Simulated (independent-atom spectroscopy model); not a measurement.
## X-ray reflectivity of Al₂O₃ / Nb / Si

Model calculation of the specular X-ray reflectivity by Parratt recursion with Névot-Croce roughness and Henke factors; no beam divergence or background; θ is the grazing angle of incidence, not 2θ. Photon energy 8047.8 eV; layers from the top.

```
layer  density (g/cm³)  thickness (nm)  roughness of its top (nm)
Al₂O₃             3.69            8.45                       0.49
   Nb             8.24             4.9                        0.6
   Si             2.33       substrate                        0.9
```

(θ (°), log₁₀ R): (0.100, 0.00), (0.150, -0.01), (0.200, -0.01), (0.250, -0.05), (0.300, -0.14), (0.350, -0.39), (0.400, -0.92), (0.450, -1.34), (0.500, -1.25), (0.550, -1.25), (0.600, -1.40), (0.650, -1.70), (0.700, -2.19), (0.750, -3.01), (0.800, -3.63), (0.850, -3.17), (0.900, -3.13), (0.950, -3.35), (1.000, -3.63), (1.050, -3.57), (1.100, -3.38), (1.150, -3.32), (1.200, -3.42), (1.250, -3.70), (1.300, -4.24), (1.350, -5.24), (1.400, -4.57), (1.450, -4.16), (1.500, -4.04), (1.550, -4.08), (1.600, -4.23), (1.650, -4.48), (1.700, -4.81), (1.750, -5.16), (1.800, -5.50), (1.850, -5.77), (1.900, -5.81), (1.950, -5.58), (2.000, -5.36), (2.050, -5.24)

The reflectivity stays below one half from 0.35° on. Away from its ends the grid shows 5 minima deeper than 0.02 in log₁₀ R, and log₁₀ R is -5.2 at 2.05°.
